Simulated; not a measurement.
MgF2:
```cif
data_F4Mg2
_chemical_formula_sum 'Mg2 F4'
_space_group_name_H-M_alt 'P42/mnm'
_space_group_IT_number 136
_space_group_name_Hall '-P 4n 2n'
_cell_length_a 4.62226
_cell_length_b 4.62226
_cell_length_c 3.04641
_cell_angle_alpha 90.000
_cell_angle_beta 90.000
_cell_angle_gamma 90.000
loop_
_atom_site_label
_atom_site_type_symbol
_atom_site_symmetry_multiplicity
_atom_site_Wyckoff_symbol
_atom_site_fract_x
_atom_site_fract_y
_atom_site_fract_z
_atom_site_occupancy
Mg1 Mg 2 a 0.00000 0.00000 0.00000 1
F1 F 4 f 0.30298 0.30298 0.00000 1
```

Relaxed at zero pressure with r²SCAN (plane waves, PAW).

Problem. The volume is raised by 9 % and shape and atoms relax at that volume. What pressure results, and how do the axes share the change?

Solution. -7.4 GPa; a 3.3 %, b 3.3 %, c 2.2 %; the energy rises by 25 meV/atom.

Problem. The gap sampled on the k-mesh is 8.07 eV before. And after?

Solution. 7.50 eV.

Problem. Give the new structure.

Solution. 
Space group P4₂/mnm (No. 136); a = b = 4.7735 Å, c = 3.1135 Å, α = β = γ = 90.00°

| atom | site | symmetry | x | y | z |
|---|---|---|---|---|---|
| Mg | 2a | m.mm | 0.0000 | 0.0000 | 0.0000 |
| F | 4f | m.2m | 0.3051 | 0.3051 | 0.0000 |

The phase is kept; no other phase was compared at this pressure.

Space group P4_2/mnm (rutile). The r²SCAN relaxation kept the symmetry of its start.

Potentials: the later of the program's two PAW sets.
